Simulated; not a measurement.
CrGe2 in space group P6/mmm (No. 191; Cr on 1a, Ge on 2d) at seven volumes, PBE (plane waves, PAW), shape and atoms relaxed at each. One row is withheld.

```tsv
V (Å³/atom)	P (GPa)
15.543	?
16.055	5.03
16.568	2.34
17.080	0.00
17.592	-1.96
18.105	-3.64
18.617	-5.10
```

Fit the shown pressures and predict the withheld one.

P = (3/2)B₀(x^(7/2) − x^(5/2))[1 + (3/4)(B′ − 4)(x − 1)] with x = (V₀/V)^(2/3). Least squares on the six rows gives V₀ = 17.084 Å³/atom, B₀ = 71.1 GPa, B′ = 4.23. At V = 15.543, x = 1.0650 and P = 8.21 GPa. The run itself gave 8.13 GPa.

A made-up cell: these elements were put on the sites of a structure type; neither database checked (COD, Materials Project) lists it. Its standing as an ambient phase is unchecked. The PBE relaxation kept the symmetry of its start, as lowered by the spin order; its stability against distortions is not shown here. Magnetic state: antiferromagnetic, chosen from 5 collinear starts compared on coarse meshes (ties went to the first, and starts can fall back to one state), not a proven ground state.

Potentials: the later of the program's two PAW sets.
